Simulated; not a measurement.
Sr$_{3}$SbN (anti-perovskite), relaxed with LDA (plane waves, PAW): a = 5.072 Å, b = 5.072 Å, c = 5.072 Å, α = 90.00°, β = 90.00°, γ = 90.00°.

- gap (eV) = 0.10
- B₀ by P(V) fit (GPa) = 55.0

Problem. The same phase is relaxed and computed with HSE06 in the same code. What are the cell and these values now?

Solution. a = b = c = 5.179 Å, α = β = γ = 90.00°.

* **gap (eV)**: 0.97
* **B₀ by P(V) fit (GPa)**: 49.9

Standing as an ambient phase not checked: Sr3SbN, anti-perovskite. All cells were relaxed under the symmetry of their starts (and spin orders); stability against distortions was not tested throughout. Spin–orbit coupling is left out wherever it is not named.

Potentials: the later of the program's two PAW sets.

The program is a plane-wave DFT code.
